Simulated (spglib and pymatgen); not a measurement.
```
CELL_PARAMETERS angstrom
      4.98590     0.00000     0.00000
     -2.49295     4.31792     0.00000
      0.00000     0.00000    11.46266
ATOMIC_POSITIONS crystal
  Ga 0.44849 0.00000 0.33333
  Ga 0.00000 0.44849 0.66667
  Ga 0.55151 0.55151 0.00000
  As 0.44670 0.00000 0.83333
  As 0.00000 0.44670 0.16667
  As 0.55330 0.55330 0.50000
  O  0.29901 0.39517 0.12905
  O  0.60483 0.90384 0.46238
  O  0.09616 0.70099 0.79572
  O  0.39517 0.29901 0.87095
  O  0.90384 0.60483 0.53762
  O  0.70099 0.09616 0.20428
  O  0.39607 0.32071 0.38236
  O  0.67929 0.07536 0.71569
  O  0.92464 0.60393 0.04903
  O  0.32071 0.39607 0.61764
  O  0.07536 0.67929 0.28431
  O  0.60393 0.92464 0.95097
```

Compute the reciprocal basis b1, b2, b3 (a_i·b_j = 2π δ_ij).

rows in 1/Å:
```
1.2602  0.7276  0.0000
0.0000  1.4551  0.0000
0.0000  0.0000  0.5481
```

Zone volume 1.005 Å⁻³.

Reduce the Γ-centred 10×10×4 Monkhorst–Pack mesh by symmetry and time reversal: how many points are left?

50 of 400.

Structure: Materials Project mp-3996, relaxed with DFT. Analysis: spglib and pymatgen, 0.01 Å.
